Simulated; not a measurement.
A run. Input:

Input:
```yaml
crystal:
  lattice:
    - [2.1209020838, 1.224503389, 9.995181335]
    - [-2.1209020838, 1.224503389, 9.995181335]
    - [0.0, -2.449006778, 9.995181335]
  atoms:
    - { symbol: Bi, position: [0.4040920246, 0.4040920246, 0.4040920246] }
    - { symbol: Bi, position: [0.5959079754, 0.5959079754, 0.5959079754] }
    - { symbol: Te, position: [0.0, 0.0, 0.0] }
    - { symbol: Se, position: [0.7873233653, 0.7873233653, 0.7873233653] }
    - { symbol: Se, position: [0.2126766347, 0.2126766347, 0.2126766347] }
kpoints:
  mp_grid: { grid: [8, 8, 8] }
hamiltonian:
  xc: r2scan
  dispersion: d4
  pseudopotentials: { kind: paw }
scf:
  occupations: { method: gaussian, width: 0.01 }
relax:
  f_tol: 0.01
  max_steps: 60
  cell: { stress_tol: 0.008 }
output: { eigenvalues: true }
```

Output (shortened):

```
basis.fft_grid_basis auto: the FFT boxes are laid along the combinations [[1, 0, -1], [0, 1, -1], [0, 0, 1]] of the cell's own vectors, 4.242, 4.242 and 10.291 …
Pseudopotential: Bi, paw, valence charge 15
Pseudopotential: Te, paw, valence charge 16
Pseudopotential: Se, paw, valence charge 16
Functional definition: r2SCAN
Crystal: 5 atoms, lattice volume = 155.748 Å³
Basis set: ecut = 500 eV, 3991 PW (Γ), FFT grids on a1−a3, a2−a3, a3, exchange–correlation on 128×128×320 points (64 copies of the dense FFT grid, shifted against one another)
Bands: 47, of which v1, the nominal top of the filled ones, is band 39 counted from 1 (38 counted from 0)
Symmetry: 12 space group operations
Space group: R-3m (ITA 166), of the structure as read, at distance tolerance 5.4e-5 Å
k-points: 65 of 512
SCF iter   1: F=—  HF=-42775.642537 eV  |F-HF|=—  |Δ(HF+E_count)|=         —  Δρ=4.58e-3  dr2=8.51e-2  dr2_τ=9.52e-3  ethr=1.77e-3  ⟨swp⟩=8.2  Hψ=13413  notcnv=0
preconditioner: auto → Resta (q_TF=auto, 2.431 Å⁻¹)
SCF iter   2: F=—  HF=-42775.648471 eV  |F-HF|=—  |Δ(HF+E_count)|=   5.93e-3  Δρ=2.15e-3  dr2=1.39e-2  dr2_τ=8.12e-4  ethr=1.09e-4  ⟨swp⟩=3.6  Hψ=6024  notcnv=0  defer=92
SCF iter   3: F=—  HF=-42775.648108 eV  |F-HF|=—  |Δ(HF+E_count)|=   3.63e-4  Δρ=1.25e-3  dr2=2.93e-3  dr2_τ=6.07e-5  ethr=1.78e-5  ⟨swp⟩=3.6  Hψ=4956  notcnv=0  defer=92
SCF iter   4: F=—  HF=-42775.648408 eV  |F-HF|=—  |Δ(HF+E_count)|=   3.00e-4  Δρ=5.48e-4  dr2=5.49e-4  dr2_τ=7.99e-6  ethr=3.76e-6  ⟨swp⟩=2.0  Hψ=3487  notcnv=0  defer=92
SCF iter   5: F=—  HF=-42775.648444 eV  |F-HF|=—  |Δ(HF+E_count)|=   3.61e-5  Δρ=1.29e-4  dr2=2.48e-5  dr2_τ=5.01e-7  ethr=7.04e-7  ⟨swp⟩=2.7  Hψ=5241  notcnv=0  defer=92
SCF iter   6: F=—  HF=-42775.648469 eV  |F-HF|=—  |Δ(HF+E_count)|=   2.51e-5  Δρ=2.90e-5  dr2=1.93e-6  dr2_τ=3.73e-8  ethr=3.17e-8  ⟨swp⟩=2.0  Hψ=5484  notcnv=0  defer=92
SCF iter   7: F=—  HF=-42775.648470 eV  |F-HF|=—  |Δ(HF+E_count)|=   5.48e-7  Δρ=6.78e-6  dr2=1.04e-7  dr2_τ=1.51e-9  ethr=2.47e-9  ⟨swp⟩=2.0  Hψ=5498  notcnv=0  defer=92
SCF iter   8: F=-42775.648470 eV  HF=-42775.648470 eV  |F-HF|=5.02e-10  |Δ(HF+E_count)|=   4.59e-8  Δρ=2.28e-6  dr2=8.31e-9  dr2_τ=1.82e-10  ethr=1.28e-10  ⟨swp⟩=11.4  Hψ=14191  notcnv=0
SCF 1 converged in 8 iterations: F = -42775.648470 eV  dr2 = 8.31e-9
relax step   1: F+E_penalty+E_count = -42775.64846955 eV  Δ(F+E_penalty+E_count) = +0.000e0 eV  max|allowed force component| = 5.074e-3 eV/Å  Δτ_max = 0.0000 Å  P =  0.000 GPa  Ω = 155.748 Å³  (8 SCF iters, dr2 threshold 1.00e-7 eV, accepted)
Crystal: 5 atoms, lattice volume = 155.748 Å³
iter 1 solved again at ethr=5.66e-8 eV; its pass at ethr=3.10e-3 eV (dr2=4.41e-5 eV) is discarded
SCF iter   1: F=—  HF=-42775.648462 eV  |F-HF|=—  |Δ(HF+E_count)|=         —  Δρ=2.27e-6  dr2=8.34e-9  dr2_τ=2.16e-10  ethr=5.66e-8  ⟨swp⟩=4.1  Hψ=23382  notcnv=0
preconditioner: auto → Resta (q_TF=auto, 2.431 Å⁻¹)
SCF iter   2: F=—  HF=-42775.648470 eV  |F-HF|=—  |Δ(HF+E_count)|=   7.89e-6  Δρ=1.24e-6  dr2=2.50e-9  dr2_τ=7.15e-11  ethr=1.07e-11  ⟨swp⟩=3.4  Hψ=7687  notcnv=0
SCF iter   3: F=—  HF=-42775.648470 eV  |F-HF|=—  |Δ(HF+E_count)|=   1.21e-9  Δρ=4.58e-7  dr2=6.63e-10  dr2_τ=1.44e-11  ethr=3.21e-12  ⟨swp⟩=2.2  Hψ=4609  notcnv=0
SCF iter   4: F=—  HF=-42775.648470 eV  |F-HF|=—  |Δ(HF+E_count)|=  1.96e-10  Δρ=1.97e-7  dr2=1.66e-10  dr2_τ=4.35e-12  ethr=1.00e-12  ⟨swp⟩=2.2  Hψ=4048  notcnv=0
SCF iter   5: F=—  HF=-42775.648470 eV  |F-HF|=—  |Δ(HF+E_count)|=  7.28e-12  Δρ=5.61e-8  dr2=8.47e-12  dr2_τ=2.31e-13  ethr=1.00e-12  ⟨swp⟩=1.0  Hψ=3055  notcnv=0
SCF iter   6: F=-42775.648470 eV  HF=-42775.648470 eV  |F-HF|=7.28e-12  |Δ(HF+E_count)|=  2.18e-11  Δρ=1.41e-8  dr2=4.48e-13  dr2_τ=1.46e-14  ethr=1.00e-12  ⟨swp⟩=5.0  Hψ=13740  notcnv=0
SCF 2 converged in 6 iterations: F = -42775.648470 eV  dr2 = 4.48e-13
relax step   2: F+E_penalty+E_count = -42775.64846955 eV  Δ(F+E_penalty+E_count) = -2.627e-9 eV  max|allowed force component| = 5.120e-3 eV/Å  Δτ_max = 0.0000 Å  P =  0.000 GPa  Ω = 155.748 Å³  stress off target by 6.63e-3 GPa  SCF on the basis re-selected at …
basis re-selected at this cell: Δ(F+E_penalty+E_count) = -2.627e-9 eV, ΔP = +0.000 GPa vs the last step
the relaxation is at rest under the 12 symmetry operations that the run kept from its start: a minimum is not shown …
SCF converged after 6 iterations
Free energy (F): -42775.648470 eV
Harris-Foulkes:  -42775.648470 eV  (|F-HF|=7.28e-12)
Internal energy: -42775.648470 eV  (E = F + TS)
E sigma→0 (E₀):  -42775.648470 eV
Fermi energy:    8.767428 eV
--- Per-component energies (eV) ---
  E_band       = -1317.918727
  E_kinetic    = 1016.745994
  E_local      = -9404.126111  (includes V_loc(G=0)·N_el)
  E_nonlocal   = -374.173249
  E_hartree    = 4305.493478
  E_xc         = -594.234691
  E_vxc        = -636.683790  (∫ρ·V_xc dr)
  E_paw        = -29913.318087  (= ΣΔE_a)
  E_vpaw       = -569.356897  (= ΣTr[D̂ρ^β])
  E_aug_tail   = -0.001001  (compensation charges beyond the density's cutoff)
  E_vtau       = 38.689352  (kinetic-family band-sum trace: ∫τ·v_τ [+ j·A + Jᵃ·Aᵃ] dr)
  E_ewald      = -7809.790879
  E_disp       = -0.750332  (pairwise vdW)
  E_core_change = -1.493591  (= ΣΔE_core)
  E_smearing   =  0.000000  (= −TS)
  E_closure    = 0.000000  (closes the sum)
  Σ components = -42775.648470   (vs F -42775.648470, Δ=0.00e0)
  [band-id]    e_kinetic+e_local+e_nonlocal+2·e_hartree+e_vxc+e_vpaw+e_augmentation_tail+e_vtau = -1317.918748   (vs E_band -1317.918727, Δ=-2.08e-5)
--- Forces (eV/Å), atoms counted from 1 ---
  atom   1  Bi     0.00000000     0.00000000     0.00511962
  atom   2  Bi     0.00000000     0.00000000    -0.00511962
  atom   3  Te     0.00000000     0.00000000     0.00000000
  atom   4  Se     0.00000000     0.00000000    -0.00388355
  atom   5  Se     0.00000000     0.00000000     0.00388355
  max |Σ_I F_I| component: 8.67e-19 eV/Å
--- Stress (GPa, compression-positive) ---
        0.003178       0.000000       0.000000
        0.000000       0.003178       0.000000
        0.000000       0.000000      -0.006633
  P = ⅓ Tr σ = -0.0001 GPa (-0.001 kbar)
--- Band table (eV; the first three rows and the last of 65) ---
  k-point 0: bands = ["-39.7206", "-39.7206", "-39.7206", "-39.7206", "-39.6988", "-39.6988", "-39.6984", "-39.6984", "-39.6894", "-39.6893", "-28.6604", "-28.6500", "-28.6500", "-28.6017", "-28.6017", "-15.5237", "-15.5237", "-15.5220", "-15.5220", …
  k-point 1: bands = ["-39.7206", "-39.7206", "-39.7206", "-39.7206", "-39.6988", "-39.6988", "-39.6984", "-39.6984", "-39.6894", "-39.6893", "-28.6602", "-28.6501", "-28.6500", "-28.6016", "-28.6013", "-15.5261", "-15.5242", "-15.5212", "-15.5195", …
  k-point 2: bands = ["-39.7206", "-39.7206", "-39.7206", "-39.7205", "-39.6988", "-39.6988", "-39.6984", "-39.6984", "-39.6893", "-39.6893", "-28.6599", "-28.6503", "-28.6501", "-28.6016", "-28.6006", "-15.5324", "-15.5303", "-15.5168", "-15.5148", …
  k-point 64: bands = ["-39.7206", "-39.7206", "-39.7206", "-39.7206", "-39.6988", "-39.6988", "-39.6984", "-39.6984", "-39.6894", "-39.6893", "-28.6604", "-28.6500", "-28.6500", "-28.6017", "-28.6017", "-15.5237", "-15.5237", "-15.5220", "-15.5220", …
--- Relaxed structure (1 steps of the walk, 1 accepted, 1 SCFs on fresh bases) ---
  F+E_penalty+E_count = -42775.64846955 eV   max|allowed force component| = 5.120e-3 eV/Å   (the final SCF, on the basis selected at the relaxed cell)
  cell:  # Å, volume = 155.7480 Å³
    - [2.1209020837941384, 1.2245033890033836, 9.995181335]
    - [-2.1209020837941384, 1.2245033890033836, 9.995181335]
    - [0.0, -2.4490067780067695, 9.995181335]
  atoms:
    - { symbol: Bi, position: [0.40409202459999993, 0.40409202459999993, 0.40409202459999993] }
    - { symbol: Bi, position: [0.5959079753999998, 0.5959079753999998, 0.5959079754] }
    - { symbol: Te, position: [0.0, 0.0, 0.0] }
    - { symbol: Se, position: [0.7873233653, 0.7873233653, 0.7873233653] }
    - { symbol: Se, position: [0.21267663469999998, 0.21267663469999998, 0.21267663469999998] }
```

Cost: roughly 90 core-seconds on shared cores.

The workflow started from a Materials Project entry (that database holds measured and hypothetical structures alike); the Crystallography Open Database files this formula in space group No. 166, but the cells were not matched. Whether it is the stable phase at ambient conditions was not checked. Symmetry was held in the r²SCAN+D4 relaxation; whether a distortion lowers the energy is not shown. Scalar-relativistic: spin–orbit coupling is off unless named, which matters more the heavier the elements.

Potentials: the later of the program's two PAW sets.

The program is a plane-wave DFT code.
